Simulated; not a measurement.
# Rb$_{3}$Sc$_{2}$NiS$_{6}$: constraining the magnetisation

Rb$_{3}$Sc$_{2}$NiS$_{6}$ is taken as a cell of a measured crystal with one cation replaced (not relaxed), 12 atoms in the cell. One Sc of COD entry 2020008 is replaced by Ni, with no charge compensation.

```yaml
crystal:
  lattice:
    - [5.74485, 3.31679, 22.65600]
    - [-1.91495, 1.10560, 7.55200]
    - [0.00000, -2.21119, 7.55200]
  atoms:
    - { symbol: Rb, position: [0.33333, 0.00000, 0.00000] }
    - { symbol: Rb, position: [0.66667, 0.00000, 0.00000] }
    - { symbol: Rb, position: [0.00000, 0.00000, 0.00000] }
    - { symbol: Sc, position: [0.16667, 0.50000, 0.50000] }
    - { symbol: Ni, position: [0.50000, 0.50000, 0.50000] }
    - { symbol: Sc, position: [0.83333, 0.50000, 0.50000] }
    - { symbol: S, position: [0.07604, 0.22811, 0.22811] }
    - { symbol: S, position: [0.40937, 0.22811, 0.22811] }
    - { symbol: S, position: [0.74270, 0.22811, 0.22811] }
    - { symbol: S, position: [0.25730, 0.77189, 0.77189] }
    - { symbol: S, position: [0.59063, 0.77189, 0.77189] }
    - { symbol: S, position: [0.92396, 0.77189, 0.77189] }
```

Atoms are numbered from 1 in the order listed.

These are results of DFT, PBE+U, PAW, plane waves, scalar-relativistic in a development build ahead of 0.2.0, not measurements.

```
Hubbard term (Dudarev form) : U − J = 6.2 eV on Ni d, on Löwdin-orthonormalised all-electron atomic orbitals
Plane-wave cutoff           : 420 eV
k-point mesh                : 1×3×3 (Γ-centred)
Occupations                 : Fermi–Dirac smearing, 0.02 eV
```

The total moment includes the space between the atomic spheres.

A static U favours moments and orbital order; the result depends on U and need not be the measured state.

The mesh is coarse, so energy differences (and at times their sign) aren't converged.

The total moment of the cell is held fixed (separate Fermi levels for the two spins), shared at the start among the Ni atoms with one sign; no search for lower states follows. F is the free energy per cell, and F(lowest) that of the lowest run, the runs with a free moment included. Each row is one local solution, which need not be the lowest state at that M. The run at M = 0 starts without moments and gives the spin-unpolarised solution. The cell holds one magnetic atom, so only parallel order fits; orders in a larger cell may lie lower. The program warns that the SCF threshold is loose for stress, so pressures can be off by 0.1 GPa or more.

The run at M = 1.37 μB took 6.8 s on 4 threads of Arm Neoverse V2, with other jobs on the host, peak memory 0.81 GiB.

```tsv
fixed M (μB/cell)	F − F(lowest) (meV/cell)	moments of Ni5 (μB)	absolute moment (μB)	pressure (GPa)
0.00	1163	0.00	0.00	-0.9
0.34	532	0.64	1.27	-0.2
0.69	284	1.46	2.36	0.2
1.03	1	1.60	2.41	0.1
1.37	0	1.60	2.24	0.1
1.72	2	1.60	2.29	0.1
2.06	6	1.60	2.34	0.1
2.41	20	1.61	2.52	0.1
2.75	87	1.62	2.81	0.2
```

The lowest fixed-moment run is the one at M = 1.37 μB (0 meV). With the constraint released: “usual moment, free total moment [Ni5 2.00 μB]” ends at 1.22 μB, 0 meV; “usual moment scaled by 0.1, free total moment [Ni5 0.20 μB]” ends at 1.22 μB, 0 meV. At M = 0.34, 0.69, 1.03, 1.37 μB the absolute moment far exceeds M, as opposite spins partly cancel within or between atoms, so the M = 0 row needn't join the others. The rows don't fall on one smooth curve: runs end on different branches of solutions, so neighbouring rows can't be interpolated. The run at M = 0.34 μB reads as a possible saddle point, so a lower state may exist there.
